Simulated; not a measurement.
Here is the system:

MgSe (zinc blende, F-43m), a = 5.947 Å, b = 5.947 Å, c = 5.947 Å, α = 90.00°, β = 90.00°, γ = 90.00°; the cell used has 2 atoms.

This is the r²SCAN-relaxed structure.

**Question.** All from plane-wave PAW r²SCAN, unless another level is named. Predict the band gap.

**Answer.** 3.33 eV (direct).

**Question.** And the hole effective mass, band 2 of 3 at the edge?

**Answer.** 1.2 along [100], 1.2 along [110], 3.1 along [111] (mₑ).

**Question.** Give the gap with spin–orbit coupling.

**Answer.** 3.21 eV.

**Question.** What about the weight of the valence-edge state by species (Voronoi cells)?

**Answer.** Se 85 %, Mg 15 %.

The first step of the workflow began from a Materials Project structure, measured or hypothetical; the Crystallography Open Database copy checked does not list it. COD files the formula under space group No. 225, so this cell is another polymorph or a model. Its standing as an ambient phase is unchecked. Symmetry was held in the r²SCAN relaxation; its stability against distortions is not shown here. Spin–orbit coupling is left out wherever it is not named.

Potentials: the later of the program's two PAW sets.
